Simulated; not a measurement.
Input file for the program:

Input:
```yaml
crystal:
  lattice:
    - [2.6887885762, -6.3769801786, 0.0]
    - [2.6887885762, 6.3769801786, 0.0]
    - [0.0, 0.0, 4.8734455373]
  atoms:
    - { symbol: Ba, position: [0.868016236, 0.131983764, 0.75] }
    - { symbol: Ba, position: [0.131983764, 0.868016236, 0.25] }
    - { symbol: Pb, position: [0.5776117612, 0.4223882388, 0.75] }
    - { symbol: Pb, position: [0.4223882388, 0.5776117612, 0.25] }
kpoints:
  mp_grid: { grid: [8, 8, 9] }
hamiltonian:
  xc: r2scan
  pseudopotentials: { kind: paw }
scf:
  occupations: { method: gaussian, width: 0.1 }
relax:
  f_tol: 0.01
  max_steps: 60
  cell: { stress_tol: 0.004 }
output: { eigenvalues: true }
```

Output (shortened):

```
Pseudopotential: Ba, paw, valence charge 10
Pseudopotential: Pb, paw, valence charge 14
Functional definition: r2SCAN
Crystal: 4 atoms, lattice volume = 167.124 Å³
Basis set: ecut = 500 eV, 4259 PW (Γ), exchange–correlation on 216×216×144 points (64 copies of the dense FFT grid, shifted against one another)
Bands: 29, of which v1, the nominal top of the filled ones, is band 24 counted from 1 (23 counted from 0)
Symmetry: 8 space group operations
Space group: Cmcm (ITA 63), of the structure as read, at distance tolerance 5.5e-5 Å
k-points: 105 of 576
SCF iter   1: F=—  HF=-35773.706322 eV  |F-HF|=—  |Δ(HF+E_count)|=         —  Δρ=6.04e-3  dr2=8.40e-2  dr2_τ=1.85e-2  ethr=1.77e-3  ⟨swp⟩=9.5  Hψ=18247  notcnv=0
preconditioner: auto → Kerker (q_TF=auto, 2.216 Å⁻¹)
SCF iter   2: F=—  HF=-35773.813017 eV  |F-HF|=—  |Δ(HF+E_count)|=   1.07e-1  Δρ=3.46e-3  dr2=3.99e-2  dr2_τ=5.02e-4  ethr=1.75e-4  ⟨swp⟩=2.0  Hψ=5589  notcnv=0  defer=33
SCF iter   3: F=—  HF=-35773.805423 eV  |F-HF|=—  |Δ(HF+E_count)|=   7.59e-3  Δρ=7.04e-4  dr2=3.45e-3  dr2_τ=7.80e-5  ethr=8.31e-5  ⟨swp⟩=3.1  Hψ=5979  notcnv=0  defer=33
SCF iter   4: F=—  HF=-35773.805444 eV  |F-HF|=—  |Δ(HF+E_count)|=   2.10e-5  Δρ=2.52e-4  dr2=3.76e-4  dr2_τ=3.54e-6  ethr=7.18e-6  ⟨swp⟩=2.0  Hψ=3450  notcnv=0  defer=33
SCF iter   5: F=—  HF=-35773.805449 eV  |F-HF|=—  |Δ(HF+E_count)|=   5.01e-6  Δρ=9.62e-5  dr2=2.74e-5  dr2_τ=6.20e-7  ethr=7.83e-7  ⟨swp⟩=3.0  Hψ=5653  notcnv=0  defer=33
SCF iter   6: F=—  HF=-35773.805484 eV  |F-HF|=—  |Δ(HF+E_count)|=   3.45e-5  Δρ=3.47e-5  dr2=5.00e-6  dr2_τ=1.70e-7  ethr=5.70e-8  ⟨swp⟩=2.0  Hψ=3687  notcnv=0  defer=33
SCF iter   7: F=—  HF=-35773.805485 eV  |F-HF|=—  |Δ(HF+E_count)|=   8.84e-7  Δρ=1.61e-5  dr2=1.05e-6  dr2_τ=8.34e-9  ethr=1.04e-8  ⟨swp⟩=2.0  Hψ=3646  notcnv=0  defer=33
SCF iter   8: F=-35773.805485 eV  HF=-35773.805485 eV  |F-HF|=1.43e-8  |Δ(HF+E_count)|=   2.47e-7  Δρ=3.99e-6  dr2=4.41e-8  dr2_τ=8.52e-10  ethr=2.08e-10  ⟨swp⟩=7.7  Hψ=17106  notcnv=0
SCF 1 converged in 8 iterations: F = -35773.805485 eV  dr2 = 4.41e-8
relax step   1: F+E_penalty+E_count = -35773.80548508 eV  Δ(F+E_penalty+E_count) = +0.000e0 eV  max|allowed force component| = 2.738e-2 eV/Å  Δτ_max = 0.0000 Å  P = -0.017 GPa  Ω = 167.124 Å³  (8 SCF iters, dr2 threshold 1.00e-7 eV, accepted)
Crystal: 4 atoms, lattice volume = 166.942 Å³
iter 1 solved again at ethr=2.44e-7 eV; its pass at ethr=3.10e-3 eV (dr2=1.17e-4 eV) is discarded
SCF iter   1: F=—  HF=-35773.803119 eV  |F-HF|=—  |Δ(HF+E_count)|=         —  Δρ=2.62e-4  dr2=1.24e-4  dr2_τ=2.23e-3  ethr=2.44e-7  ⟨swp⟩=3.0  Hψ=18351  notcnv=0
preconditioner: auto → Kerker (q_TF=auto, 2.217 Å⁻¹)
SCF iter   2: F=—  HF=-35773.805771 eV  |F-HF|=—  |Δ(HF+E_count)|=   2.65e-3  Δρ=2.20e-4  dr2=9.14e-5  dr2_τ=8.50e-7  ethr=2.44e-7  ⟨swp⟩=3.0  Hψ=5791  notcnv=0
SCF iter   3: F=—  HF=-35773.805764 eV  |F-HF|=—  |Δ(HF+E_count)|=   7.35e-6  Δρ=8.09e-5  dr2=1.19e-5  dr2_τ=3.57e-7  ethr=1.90e-7  ⟨swp⟩=2.2  Hψ=3812  notcnv=0
SCF iter   4: F=—  HF=-35773.805796 eV  |F-HF|=—  |Δ(HF+E_count)|=   3.26e-5  Δρ=1.57e-5  dr2=3.48e-7  dr2_τ=1.07e-8  ethr=2.49e-8  ⟨swp⟩=2.0  Hψ=5359  notcnv=0
SCF iter   5: F=-35773.805796 eV  HF=-35773.805796 eV  |F-HF|=2.39e-8  |Δ(HF+E_count)|=   2.20e-7  Δρ=4.00e-6  dr2=3.45e-8  dr2_τ=7.71e-10  ethr=9.76e-11  ⟨swp⟩=4.0  Hψ=15056  notcnv=0
SCF 2 converged in 5 iterations: F = -35773.805796 eV  dr2 = 3.45e-8
relax step   2: F+E_penalty+E_count = -35773.80579646 eV  Δ(F+E_penalty+E_count) = -3.114e-4 eV  max|allowed force component| = 1.179e-2 eV/Å  Δτ_max = 0.0065 Å  P = -0.004 GPa  Ω = 166.942 Å³  energy of the carried Pulay correction = +2.286e-6 eV  (5 SCF …
Crystal: 4 atoms, lattice volume = 166.940 Å³
iter 1 solved again at ethr=4.31e-8 eV; its pass at ethr=3.10e-3 eV (dr2=2.07e-5 eV) is discarded
SCF iter   1: F=—  HF=-35773.805704 eV  |F-HF|=—  |Δ(HF+E_count)|=         —  Δρ=6.59e-5  dr2=2.51e-5  dr2_τ=7.73e-5  ethr=4.31e-8  ⟨swp⟩=3.0  Hψ=17253  notcnv=0
preconditioner: auto → Kerker (q_TF=auto, 2.217 Å⁻¹)
SCF iter   2: F=—  HF=-35773.805810 eV  |F-HF|=—  |Δ(HF+E_count)|=   1.05e-4  Δρ=5.10e-5  dr2=1.39e-5  dr2_τ=6.01e-8  ethr=4.31e-8  ⟨swp⟩=2.0  Hψ=5572  notcnv=0
SCF iter   3: F=—  HF=-35773.805806 eV  |F-HF|=—  |Δ(HF+E_count)|=   3.78e-6  Δρ=2.85e-5  dr2=1.61e-6  dr2_τ=6.23e-8  ethr=2.90e-8  ⟨swp⟩=2.0  Hψ=5360  notcnv=0
SCF iter   4: F=—  HF=-35773.805837 eV  |F-HF|=—  |Δ(HF+E_count)|=   3.13e-5  Δρ=1.37e-5  dr2=3.93e-7  dr2_τ=4.79e-9  ethr=3.36e-9  ⟨swp⟩=2.0  Hψ=4987  notcnv=0
SCF iter   5: F=—  HF=-35773.805837 eV  |F-HF|=—  |Δ(HF+E_count)|=   3.10e-8  Δρ=3.28e-6  dr2=3.46e-8  dr2_τ=6.31e-10  ethr=8.18e-10  ⟨swp⟩=2.0  Hψ=5357  notcnv=0
SCF iter   6: F=-35773.805837 eV  HF=-35773.805837 eV  |F-HF|=5.46e-10  |Δ(HF+E_count)|=   4.41e-9  Δρ=7.22e-7  dr2=1.13e-9  dr2_τ=2.86e-11  ethr=1.81e-11  ⟨swp⟩=5.2  Hψ=11439  notcnv=0
SCF 3 converged in 6 iterations: F = -35773.805837 eV  dr2 = 1.13e-9
relax step   3: F+E_penalty+E_count = -35773.80583730 eV  Δ(F+E_penalty+E_count) = -4.084e-5 eV  max|allowed force component| = 2.089e-3 eV/Å  Δτ_max = 0.0011 Å  P = -0.002 GPa  Ω = 166.940 Å³  energy of the carried Pulay correction = +2.321e-6 eV  (6 SCF …
Crystal: 4 atoms, lattice volume = 166.923 Å³
Basis set: ecut = 500 eV, 4263 PW (Γ), exchange–correlation on 216×216×144 points (64 copies of the dense FFT grid, shifted against one another)
iter 1 solved again at ethr=8.40e-9 eV; its pass at ethr=3.10e-3 eV (dr2=4.03e-6 eV) is discarded
SCF iter   1: F=—  HF=-35773.805830 eV  |F-HF|=—  |Δ(HF+E_count)|=         —  Δρ=2.50e-5  dr2=4.73e-6  dr2_τ=5.52e-6  ethr=8.40e-9  ⟨swp⟩=3.0  Hψ=17568  notcnv=0
preconditioner: auto → Kerker (q_TF=auto, 2.217 Å⁻¹)
SCF iter   2: F=—  HF=-35773.805842 eV  |F-HF|=—  |Δ(HF+E_count)|=   1.29e-5  Δρ=1.74e-5  dr2=2.55e-6  dr2_τ=1.03e-8  ethr=8.40e-9  ⟨swp⟩=2.0  Hψ=5570  notcnv=0
SCF iter   3: F=—  HF=-35773.805842 eV  |F-HF|=—  |Δ(HF+E_count)|=   6.03e-7  Δρ=6.79e-6  dr2=1.00e-7  dr2_τ=7.20e-9  ethr=5.31e-9  ⟨swp⟩=3.0  Hψ=5648  notcnv=0
SCF iter   4: F=—  HF=-35773.805842 eV  |F-HF|=—  |Δ(HF+E_count)|=   9.70e-8  Δρ=3.30e-6  dr2=3.48e-8  dr2_τ=7.48e-10  ethr=2.08e-10  ⟨swp⟩=3.0  Hψ=5690  notcnv=0
SCF iter   5: F=—  HF=-35773.805842 eV  |F-HF|=—  |Δ(HF+E_count)|=   8.54e-9  Δρ=8.58e-7  dr2=2.40e-9  dr2_τ=4.38e-11  ethr=7.26e-11  ⟨swp⟩=2.9  Hψ=5599  notcnv=0
SCF iter   6: F=-35773.805842 eV  HF=-35773.805842 eV  |F-HF|=6.55e-11  |Δ(HF+E_count)|=  7.42e-10  Δρ=2.07e-7  dr2=9.01e-11  dr2_τ=2.43e-12  ethr=1.00e-12  ⟨swp⟩=5.2  Hψ=11750  notcnv=0
SCF 4 converged in 6 iterations: F = -35773.805842 eV  dr2 = 9.01e-11
relax step   4: F+E_penalty+E_count = -35773.80584198 eV  Δ(F+E_penalty+E_count) = -4.675e-6 eV  max|allowed force component| = 1.928e-4 eV/Å  Δτ_max = 0.0005 Å  P =  0.000 GPa  Ω = 166.923 Å³  energy of the carried Pulay correction = +2.529e-6 eV  (6 SCF …
Crystal: 4 atoms, lattice volume = 166.923 Å³
iter 1 solved again at ethr=5.61e-8 eV; its pass at ethr=3.10e-3 eV (dr2=2.69e-5 eV) is discarded
SCF iter   1: F=—  HF=-35773.805808 eV  |F-HF|=—  |Δ(HF+E_count)|=         —  Δρ=7.96e-7  dr2=3.98e-10  dr2_τ=1.04e-9  ethr=5.61e-8  ⟨swp⟩=3.8  Hψ=27688  notcnv=0
preconditioner: auto → Kerker (q_TF=auto, 2.217 Å⁻¹)
SCF iter   2: F=—  HF=-35773.805839 eV  |F-HF|=—  |Δ(HF+E_count)|=   3.13e-5  Δρ=4.12e-7  dr2=1.03e-10  dr2_τ=3.79e-11  ethr=8.29e-13 (applied; sched 1.00e-12)  ⟨swp⟩=4.1  Hψ=8591  notcnv=0
SCF iter   3: F=—  HF=-35773.805839 eV  |F-HF|=—  |Δ(HF+E_count)|=  6.55e-10  Δρ=2.00e-7  dr2=4.03e-11  dr2_τ=6.36e-12  ethr=2.15e-13 (applied; sched 1.00e-12)  ⟨swp⟩=2.2  Hψ=4110  notcnv=0
SCF iter   4: F=—  HF=-35773.805839 eV  |F-HF|=—  |Δ(HF+E_count)|=  1.46e-10  Δρ=3.45e-8  dr2=5.28e-12  dr2_τ=6.07e-14  ethr=8.40e-14 (applied; sched 1.00e-12)  ⟨swp⟩=3.0  Hψ=5751  notcnv=0
SCF iter   5: F=—  HF=-35773.805839 eV  |F-HF|=—  |Δ(HF+E_count)|=  1.46e-11  Δρ=1.33e-8  dr2=6.84e-13  dr2_τ=1.73e-14  ethr=1.10e-14 (applied; sched 1.00e-12)  ⟨swp⟩=2.1  Hψ=3821  notcnv=0
SCF iter   6: F=-35773.805839 eV  HF=-35773.805839 eV  |F-HF|=2.91e-11  |Δ(HF+E_count)|=  7.28e-12  Δρ=4.84e-9  dr2=1.41e-13  dr2_τ=5.16e-15  ethr=1.00e-12  ⟨swp⟩=6.6  Hψ=13623  notcnv=0
SCF 5 converged in 6 iterations: F = -35773.805839 eV  dr2 = 1.41e-13
relax step   5: F+E_penalty+E_count = -35773.80583888 eV  Δ(F+E_penalty+E_count) = +3.095e-6 eV  max|allowed force component| = 1.913e-4 eV/Å  Δτ_max = 0.0000 Å  P =  0.000 GPa  Ω = 166.923 Å³  stress off target by 1.67e-3 GPa  SCF on the basis re-selected at …
basis re-selected at this cell: Δ(F+E_penalty+E_count) = +3.095e-6 eV, ΔP =  0.000 GPa vs the last step
the relaxation is at rest under the 8 symmetry operations that the run kept from its start: a minimum is not shown …
SCF converged after 6 iterations
Stability not checked: this state was not tested for a lower state beside it, because too few of the mixer's solves of this state at the end of the SCF gave a …
Free energy (F): -35773.805839 eV
Harris-Foulkes:  -35773.805839 eV  (|F-HF|=2.91e-11)
Internal energy: -35773.800723 eV  (E = F + TS)
E sigma→0 (E₀):  -35773.803281 eV
Entropy (-TS):   -0.005116 eV (-1.279 meV/atom)
Fermi energy:    8.530403 eV
--- Per-component energies (eV) ---
  E_band       = -273.242777
  E_kinetic    = 918.457127
  E_local      = -3394.657330  (includes V_loc(G=0)·N_el)
  E_nonlocal   = 811.730824
  E_hartree    = 1354.534158
  E_xc         = -727.975828
  E_vxc        = -582.650919  (∫ρ·V_xc dr)
  E_paw        = -31378.542015  (= ΣΔE_a)
  E_vpaw       = -771.179821  (= ΣTr[D̂ρ^β])
  E_aug_tail   = 0.000037  (compensation charges beyond the density's cutoff)
  E_vtau       = 35.988980  (kinetic-family band-sum trace: ∫τ·v_τ [+ j·A + Jᵃ·Aᵃ] dr)
  E_ewald      = -3359.419531
  E_core_change = 2.071837  (= ΣΔE_core)
  E_smearing   = -0.005116  (= −TS)
  E_closure    = 0.000000  (closes the sum)
  Σ components = -35773.805839   (vs F -35773.805839, Δ=0.00e0)
  [band-id]    e_kinetic+e_local+e_nonlocal+2·e_hartree+e_vxc+e_vpaw+e_augmentation_tail+e_vtau = -273.242789   (vs E_band -273.242777, Δ=-1.21e-5)
--- Forces (eV/Å), atoms counted from 1 ---
  atom   1  Ba     0.00000000    -0.00002501     0.00000000
  atom   2  Ba     0.00000000     0.00002501     0.00000000
  atom   3  Pb     0.00000000    -0.00019132     0.00000000
  atom   4  Pb     0.00000000     0.00019132     0.00000000
  max |Σ_I F_I| component: 0.00e0 eV/Å
--- Stress (GPa, compression-positive) ---
        0.000179       0.000000       0.000000
        0.000000      -0.001674       0.000000
        0.000000       0.000000       0.001073
  P = ⅓ Tr σ = -0.0001 GPa (-0.001 kbar)
--- Band table (eV; the first three rows and the last of 105) ---
  k-point 0: bands = ["-21.1134", "-21.0633", "-8.9651", "-8.8346", "-8.7210", "-8.7197", "-8.6499", "-8.5903", "-8.5725", "-8.5693", "-8.4982", "-8.4811", "-6.1590", "-5.9280", "-5.9074", "-5.8926", "-5.7705", "-5.7386", "-1.5744", "1.1953", "6.9144", …
  k-point 1: bands = ["-21.1113", "-21.0641", "-8.9606", "-8.8227", "-8.7260", "-8.7253", "-8.6573", "-8.5973", "-8.5680", "-8.5667", "-8.4996", "-8.4834", "-6.1476", "-5.9418", "-5.9003", "-5.8871", "-5.7789", "-5.7627", "-1.4845", "1.1557", "6.8881", …
  k-point 2: bands = ["-21.1053", "-21.0669", "-8.9454", "-8.7910", "-8.7469", "-8.7338", "-8.6761", "-8.6141", "-8.5605", "-8.5584", "-8.5032", "-8.4902", "-6.1159", "-5.9748", "-5.8824", "-5.8733", "-5.8225", "-5.8042", "-1.2252", "1.0025", "6.2259", …
  k-point 104: bands = ["-21.0847", "-21.0811", "-8.8768", "-8.8298", "-8.7305", "-8.7165", "-8.7090", "-8.6659", "-8.5511", "-8.5480", "-8.5093", "-8.5088", "-6.1937", "-6.1758", "-5.8690", "-5.8400", "-5.7619", "-5.7490", "-0.1848", "0.3279", "5.4827", …
--- Relaxed structure (4 steps of the walk, 4 accepted, 1 SCFs on fresh bases) ---
  F+E_penalty+E_count = -35773.80583888 eV   max|allowed force component| = 1.913e-4 eV/Å   (the final SCF, on the basis selected at the relaxed cell)
  cell:  # Å, volume = 166.9232 Å³
    - [2.69486634235762, -6.37254989478998, 1.2226231421942167e-18]
    - [2.69486634235762, 6.37254989478998, -1.2226231421942163e-18]
    - [0.0, -9.343587606123327e-19, 4.859999358393708]
  atoms:
    - { symbol: Ba, position: [0.8680385275964411, 0.13196147240355893, 0.75] }
    - { symbol: Ba, position: [0.13196147240355893, 0.8680385275964411, 0.25] }
    - { symbol: Pb, position: [0.5780167488471503, 0.42198325115284974, 0.75] }
    - { symbol: Pb, position: [0.42198325115284974, 0.5780167488471503, 0.25] }
```

Cost: roughly 7 core-minutes on shared cores.

The workflow started from a Materials Project entry (that database holds measured and hypothetical structures alike); the Crystallography Open Database copy checked does not list it. Its standing as an ambient phase is unchecked. Symmetry was held in the r²SCAN relaxation; its stability against distortions is not shown here. Spin–orbit coupling is left out wherever it is not named.

Potentials: the later of the program's two PAW sets.

The program is a plane-wave DFT code.
